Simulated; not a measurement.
PbS:
Space group Fm-3m (No. 225); a = b = c = 5.952 Å, α = β = γ = 90.00°

| atom | site | symmetry | x | y | z |
|---|---|---|---|---|---|
| Pb | 4b | m-3m | 0.5000 | 0.5000 | 0.5000 |
| S | 4a | m-3m | 0.0000 | 0.0000 | 0.0000 |
(The first relaxation used a hexagonal cell of 6 atoms, all later steps the primitive cell of 2 atoms.)

A property workflow with r²SCAN+D4 (plane waves, PAW), all on one shared machine, so costs are rough. They are CPU times relative to one bare SCF run on the 8×8×8 mesh. The steps differ in mesh and in the work they include, and the first relaxation also had a larger cell.

```
step                                      k-mesh, cutoff  relative cost
----------------------------------------  --------------  -------------
first relaxation (coarse mesh)             6×6×3, 500 eV             40
final relaxation                           8×8×8, 500 eV              5
SCF, bands and DOS                         8×8×8, 500 eV              5
effective masses                           8×8×8, 500 eV              1
optical spectrum (independent particles)   7×7×7, 500 eV              5
SCF and bands with spin–orbit coupling     7×7×7, 500 eV             10
HSE06 SCF and levels                       6×6×6, 420 eV             30
elastic tensor (finite strains)            8×8×8, 500 eV              9
Bader charges                              8×8×8, 500 eV              3
six volumes for the equation of state      8×8×8, 500 eV              6
```

What the dearer levels buy for the gap:

```
level                   k-mesh, cutoff  gap (eV)
----------------------  --------------  --------
r²SCAN+D4                8×8×8, 500 eV      0.66
r²SCAN+D4 + spin–orbit   7×7×7, 500 eV      0.16
HSE06                    6×6×6, 420 eV      0.84
```

The cell was relaxed with r²SCAN+D4 under the symmetry of its start. Scalar-relativistic: spin–orbit coupling is off unless named, which matters more the heavier the elements.

Potentials: the earlier of the program's two PAW sets. The files were generated under PBE; for other functionals the program regenerates the frozen cores, and for LDA and PBEsol the local potential too.
